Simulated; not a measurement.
Formation energies at 0 K from PBE (plane waves, PAW), against the elements in the same set-up, with no fitted corrections:

```csv
phase,ΔH_f (eV/atom)
"Zr5Ge4, P4_12_12 (Pearson symbol tP36)",-0.858
"Zr3Ge, Fm-3m (Ge on 4a, Zr on 4b, Zr on 8c)",-0.177
```

Task: Is ZrGe2, Cmcm (Ge on 4c, Zr on 4c, Ge on 4c) stable against these phases and the elements? Estimate its formation energy too.

Result: Its ΔH_f is -0.609 eV/atom. The lowest competing mixture is 0.60 Zr5Ge4 + 0.40 Ge (fractions of atoms) at -0.515 eV/atom, so it lies below it and is stable within this set. The full set behind this holds at least three quarters of the ordered compounds of these elements in the selection from the Crystallography Open Database that was checked; others could change the result.

Constructed cells (a structure type filled with these elements, in neither database checked): Zr3Ge, Fm-3m (Ge on 4a, Zr on 4b, Zr on 8c). Standing as an ambient phase not checked: ZrGe2, Cmcm (Ge on 4c, Zr on 4c, Ge on 4c); Zr5Ge4, P4_12_12 (Pearson symbol tP36). All cells were relaxed under the symmetry of their starts (and spin orders); stability against distortions was not tested throughout. Rows with no word on spin ran without spin polarisation. Scalar-relativistic: spin–orbit coupling is off unless named, which matters more the heavier the elements.

Potentials: the later of the program's two PAW sets.

Formation energies count from the lowest solids of the elements computed at the same level, not from gases.
